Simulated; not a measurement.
## fluorite-structured RaCl2: what the numbers say

Level of theory: DFT, PBE, scalar-relativistic, no spin polarisation; plane waves to 600 eV with PAW datasets, Γ-centred 8×8×8 mesh, 0.05 eV Gaussian smearing; PAW files: the program's generated set soft_2.

The cell came from substitution into a structure type; whether the compound takes it is for experiment to say.

The relaxed structure (symmetry read at 0.01 Å). Symmetry: Fm-3m, No. 225, cubic system. The conventional cell has a = 7.565 Å, b = 7.565 Å, c = 7.565 Å, α = 90.00°, β = 90.00°, γ = 90.00°. Ra (site symmetry m-3m) has 8 Cl at 3.28 Å as nearest neighbours. Around Cl (site symmetry -43m) lie 4 Ra at 3.28 Å. (Neighbours are counted to 15 % beyond the shortest distance.)

Q: Should it be a metal or an insulator?

A: Formal charges Ra²⁺, Cl⁻ balance and leave closed shells on every ion, so a band insulator is expected, and the gap is 5.12 eV.

Q: What kind of gap is it?

A: It is indirect: 5.12 eV, against 5.19 eV for the smallest direct gap. Within 0.6 eV of the edges the projected states are 98 % Cl 3p at the top of the valence band and 82 % Ra 7s at the bottom of the conduction band. The lowest excitation takes an electron from Cl back to Ra, as in ionic insulators.

Q: What fixes the bond lengths?

A: Shannon's ionic radii give a check on the bond lengths: Ra²⁺ with 8 neighbours 1.48 Å + Cl⁻ 1.81 Å (six-fold value) = 3.29 Å against a computed mean of 3.28 Å. Sums and bonds agree within 3 %, so ion sizes set the bond lengths.

Q: How ionic is it?

A: Bader charges against formal ones: Ra +1.63 (+2), Cl −0.82 (−1). The cations give up 82 % of the formal charge; Bader charges stay under formal ones because the anions' density reaches into the cations' basins, though a share this high marks a strongly ionic bond.

Q: How stiff is it, in energy terms?

A: B0·V0 = 27.0 GPa × 36.08 Å³ = 6.09 eV/atom sets the scale: near the minimum ΔE ≈ ½ B0 V0 x², with x = V/V0 − 1, and a pressure of 0.27 GPa squeezes the volume by about 1 %. At the ends of the curve: x = −5.5 % predicts 9.3 meV/atom and the run gives 10.3; x = +10.0 % predicts 30.3 meV/atom and the run gives 25.3. The lopsidedness is anharmonic: atoms resist being pushed together more than being pulled apart.

Q: Which Debye temperature follows from the elastic moduli?

A: K = 27 GPa and G = 10.8 GPa (Hill). With a density of 4.556 g/cm³ (mean mass 99.0 u, 36.07 Å³/atom), K = 27.06 and G = 10.76 GPa from the unrounded constants, v_l = √((K + 4G/3)/ρ) = 3010 m/s and v_t = √(G/ρ) = 1540 m/s. The mean [(1/v_l³ + 2/v_t³)/3]^(−1/3) is 1720 m/s, and θ_D = (ħ/k_B)(6π²/V)^(1/3) v_m ≈ 160 K, with V the volume an atom.

All results together:

| Quantity | Value |
| --- | --- |
| Volume | 36.07 Å³/atom |
| Band gap | 5.12 eV |
| Smallest direct gap | 5.19 eV |
| Bader charges | Ra 1.63; Cl -0.82 e |
| Formation energy from the elements (0 K, uncorrected) | -2.57 eV/atom |
| Bulk modulus (Birch–Murnaghan) | 27 GPa |
| Pressure derivative B0′ | 4.7 |
| Shear modulus (Hill) | 10.8 GPa |
| Young's modulus | 28 GPa |
| Poisson's ratio | 0.32 |
| Elastically stable | yes |

Semilocal functionals underestimate band gaps, commonly by a third or more. No spin–orbit coupling, a notable omission for heavy elements.

Wall times with 3 atoms in the input, where recorded: PBE single point (8 runs), 12 to 61 s each; PBE elastic-constant run, 2.9 min. They ran on 2 threads (processor not recorded). Launch command: `dft run input.yaml --threads 2 --pin off --max-ram 2662MiB --backend cpu --events-out ev --progress --plain --runs-dir out`. The times give a sense of scale, and aren't a controlled comparison. The program was a development build.
